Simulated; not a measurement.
Level of theory: DFT, PBEsol, scalar-relativistic, no spin polarisation; plane waves to 600 eV with PAW datasets, Γ-centred 6×6×6 mesh, 0.05 eV Gaussian smearing. The datasets are the program's generated set soft_2.

A crystal of composition LiX, relaxed at this level of theory, gives this pattern between 10° and 80°.

Cu Kα1 powder pattern (kinematic, no thermal factors).
2θ (°) (relative intensity): 25.26 (100), 29.25 (58), 41.85 (45), 49.51 (51), 51.87 (16), 60.67 (8), 66.78 (22), 68.76 (22), 76.42 (16)

Q: Which lattice and cell does the pattern come from?

A: Cubic, space group Fm-3m (No. 225), a = 6.101 Å, b = 6.101 Å, c = 6.101 Å, α = 90.00°, β = 90.00°, γ = 90.00°. The line positions fix the lattice at most, not the space group, and lines under 1 % of the strongest aren't listed; this is the group of the computed cell.

The calculation on LiX, where X is one element, gave:

```yaml
Band_gap: 2.78 eV
Smallest_direct_gap: 2.80 eV
Formation_energy_from_the_elements_0_K_uncorrected: -1.02 eV/atom
Bulk_modulus_Birch–Murnaghan: 21 GPa
Pressure_derivative_B0′: 4.6
Shear_modulus_Hill: 13.2 GPa
Young's_modulus: 33 GPa
Poisson's_ratio: 0.24
Elastically_stable: yes
```

Sites: Li on 4b, X on 4a.

Q: Which element is X?
A. Bi
B. Fr
C. At

A: C. X is At, so the compound is LiAt.

The cell came from substitution into a structure type; whether the compound takes it is for experiment to say.

Semilocal functionals underestimate band gaps, commonly by a third or more. Spin–orbit coupling, which matters for such heavy elements, is left out. The cutoff lies a little under the one recommended for one of the datasets.

Wall time of the runs with 2 atoms in the input, where recorded: PBEsol single point (5 runs), 0.56 to 2.6 s each; PBEsol elastic-constant run, 3.9 s. They ran on 4 threads of Arm Neoverse V2. Launch command: `dft run input.yaml --threads 4 --pin off --max-ram 4096MiB --backend cpu --events-out ev --progress --plain --runs-dir out`. This isn't a like-for-like benchmark. The hosts were shared with other jobs. The program was a development build.
